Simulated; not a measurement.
Data:

AlCo:
```xyz
2
Lattice="2.8221 0.0000 0.0000 0.0000 2.8221 0.0000 0.0000 0.0000 2.8221" Properties=species:S:1:pos:R:3 pbc="T T T"
Al     0.0000     0.0000     0.0000
Co     1.4110     1.4110     1.4110
```

This is the r²SCAN-relaxed structure.

### Question
All from plane-wave PAW r²SCAN, unless another level is named. Estimate the formation energy from the elements (no fitted shifts).

### Answer
-0.53 eV/atom.

### Question
Give the density of states at the Fermi level.

### Answer
0.29 states/eV per atom (mean over ±0.08 eV).

Space group Pm-3m (CsCl type). Symmetry was held in the r²SCAN relaxation. The run is not spin-polarised. The references are the lowest solids computed at this level, not always the standard phases.

Potentials: the earlier of the program's two PAW sets.
